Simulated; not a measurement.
FeGe (nearly CsCl type, P4/mmm) at seven volumes, DFT-r²SCAN with PAW potentials, shape and atoms relaxed at each. One row is withheld.

```json
[
 {"V (Å³/atom)": "11.443", "P (GPa)": "11.02"},
 {"V (Å³/atom)": "11.820", "P (GPa)": "6.50"},
 {"V (Å³/atom)": "12.198", "P (GPa)": "2.84"},
 {"V (Å³/atom)": "12.575", "P (GPa)": "-0.05"},
 {"V (Å³/atom)": "12.952", "P (GPa)": "-2.59"},
 {"V (Å³/atom)": "13.329", "P (GPa)": "?"},
 {"V (Å³/atom)": "13.707", "P (GPa)": "-6.33"}
]
```

Question: Fit the shown pressures and predict the withheld one.

Answer: P = (3/2)B₀(x^(7/2) − x^(5/2))[1 + (3/4)(B′ − 4)(x − 1)] with x = (V₀/V)^(2/3). Least squares on the six rows gives V₀ = 12.558 Å³/atom, B₀ = 91.6 GPa, B′ = 5.47. At V = 13.329, x = 0.9611 and P = -4.64 GPa. The run itself gave -4.59 GPa.

A made-up cell: these elements were put on the sites of a structure type; neither database checked (COD, Materials Project) lists it. COD files the formula under space group No. 198, so this cell is another polymorph or a model. Its standing as an ambient phase is unchecked. The cell lies within 0.15 Å of space group Pm-3m (CsCl type), so the lower symmetry may be a remainder of the relaxation or due to the spin order. The r²SCAN relaxation kept the symmetry of its start, as lowered by the spin order; its stability against distortions is not shown here. Magnetic state: antiferromagnetic, chosen from 4 collinear starts compared on coarse meshes (ties went to the first, and starts can fall back to one state), not a proven ground state. Other orbital occupations within this spin state were not tried.

Potentials: the later of the program's two PAW sets.
